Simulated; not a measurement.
## Structure relaxation, TiCo

The start is a generated trial cell of TiCo in the AFLOW prototype AB_hP4_186_b_b (B4, as in ZnS). A full variable-cell relaxation at zero pressure is run with PBEsol (plane waves to 420 eV, PAW, scalar-relativistic). The first steps use a coarse 11×11×6 k-mesh.

Starting cell:
```
TiCo
1.0
    3.34853     0.00000     0.00000
   -1.67427     2.89992     0.00000
    0.00000     0.00000     5.48413
Ti Co
2 2
Direct
  0.66667   0.33333   0.00000
  0.33333   0.66667   0.50000
  0.66667   0.33333   0.62520
  0.33333   0.66667   0.12520
```
Spin-polarised start, with parallel moments on Co.

- Outcome: The space group goes from P6₃mc (No. 186) to P6₃/mmc (No. 194), with 4 atoms in the primitive cell
- Energy released: about 1.0 eV/atom
- Volume change: +22.8 %, from 13.31 to 16.35 Å³/atom
- Band gap at the end: zero (metallic)
- Moments at the end: zero (the starting moments vanished)
- Optimiser moves: 21

Relaxed structure:

```cif
data_Co2Ti2
_chemical_formula_sum 'Ti2 Co2'
_space_group_name_H-M_alt 'P63/mmc'
_space_group_IT_number 194
_space_group_name_Hall '-P 6c 2c'
_cell_length_a 3.98915
_cell_length_b 3.98915
_cell_length_c 4.74525
_cell_angle_alpha 90.000
_cell_angle_beta 90.000
_cell_angle_gamma 120.000
loop_
_atom_site_label
_atom_site_type_symbol
_atom_site_symmetry_multiplicity
_atom_site_Wyckoff_symbol
_atom_site_fract_x
_atom_site_fract_y
_atom_site_fract_z
_atom_site_occupancy
Ti1 Ti 2 d 0.66667 0.33333 0.25000 1
Co1 Co 2 c 0.33333 0.66667 0.25000 1
```

Final values are on a 13×13×10 k-mesh of the relaxed cell. The start holds a very short contact (Ti–Co 2.05 Å). No spin polarisation in the result: the starting moments vanished. A magnetic state may lie lower.

The run could not lose the symmetry of its start: the end is stationary, and may be a saddle point rather than a minimum.

The relaxed structure here is a generated cell of TiCo: the first start was made by placing the elements on the sites of a structure type, and the end was not matched to a known phase here, so it may be hypothetical. Known forms of TiCo include space group No. 221.
